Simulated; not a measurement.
BaS (rock salt, space group No. 225) under volume change, LDA in a plane-wave PAW code, scaled uniformly.

```csv
V (Å³/atom),E − E(relaxed) (meV/atom),P (GPa),gap on the k-mesh (eV)
28.054,47.2,5.93,1.69
28.979,19.8,3.62,1.79
29.904,4.7,1.66,1.86
30.829,0.0,0.00,1.91
31.754,4.1,-1.40,1.97
32.679,15.8,-2.60,2.01
33.604,33.8,-3.61,2.05
```

What does a third-order Birch–Murnaghan fit give for V₀, B₀ and B′?

V₀ = 30.83 Å³/atom, B₀ = 50.8 GPa, B′ = 4.5.

How does the gap respond to pressure near equilibrium?

dE_g/d ln V ≈ 1.9 eV, so dE_g/dP = −(dE_g/d ln V)/B₀ ≈ -37 meV/GPa (for the gap sampled on this mesh).

Space group Fm-3m (rock salt). The cell was relaxed with LDA under the symmetry of its start; phonons on a q-mesh show no instability. Scalar-relativistic: spin–orbit coupling is off unless named, which matters more the heavier the elements.

Potentials: the later of the program's two PAW sets.
